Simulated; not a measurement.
Data:

HfO2:
```xyz
24
Lattice="5.0464 0.0000 0.0000 0.0000 9.9827 0.0000 0.0000 0.0000 5.2187" Properties=species:S:1:pos:R:3 pbc="T T T"
Hf     3.8061     1.1510     2.4231
Hf     1.2403     8.8317     2.7956
Hf     3.7635     8.8317     5.0324
Hf     1.2829     1.1510     0.1863
Hf     1.2829     3.8404     2.7956
Hf     3.7635     6.1424     2.4231
Hf     1.2403     6.1424     0.1863
Hf     3.8061     3.8404     5.0324
O      5.0336     4.7595     1.3652
O      0.0128     5.2232     3.8535
O      2.5360     5.2232     3.9745
O      2.5104     4.7595     1.2442
O      2.5104     0.2318     3.8535
O      2.5360     9.7509     1.3652
O      0.0128     9.7509     1.2442
O      5.0336     0.2318     3.9745
O      3.1681     2.8985     3.2613
O      1.8783     7.0843     1.9574
O      4.4015     7.0843     0.6520
O      0.6449     2.8985     4.5667
O      0.6449     2.0929     1.9574
O      4.4015     7.8898     3.2613
O      1.8783     7.8898     4.5667
O      3.1681     2.0929     0.6520
```

This is the PBEsol-relaxed structure. Cartesian axes are those of the cell as given.

Problem. All from PBEsol in a plane-wave PAW code, unless another level is named. Give the HSE06 gap on the PBEsol cell.

Solution. 6.00 eV.

Problem. Predict the smallest direct gap on the standard path.

Solution. 4.38 eV.

Problem. Give the valence-band maximum.

Solution. at Γ.

Problem. Give the conduction-band minimum.

Solution. off the standard path, at k = (0.354, 0.000, 0.198) in fractions of the reciprocal vectors.

Space group Pbca. The workflow started from a Materials Project entry (that database holds measured and hypothetical structures alike); the Crystallography Open Database files this formula in space group No. 61, but the cells were not matched. It is not the phase usual at ambient conditions (space group No. 14, 29). The cell was relaxed with PBEsol under the symmetry of its start; whether a distortion lowers the energy is not shown. No spin polarisation was allowed. Scalar-relativistic: spin–orbit coupling is off unless named, which matters more the heavier the elements.

Potentials: the earlier of the program's two PAW sets. The files were generated under PBE; for other functionals the program regenerates the frozen cores, and for LDA and PBEsol the local potential too.
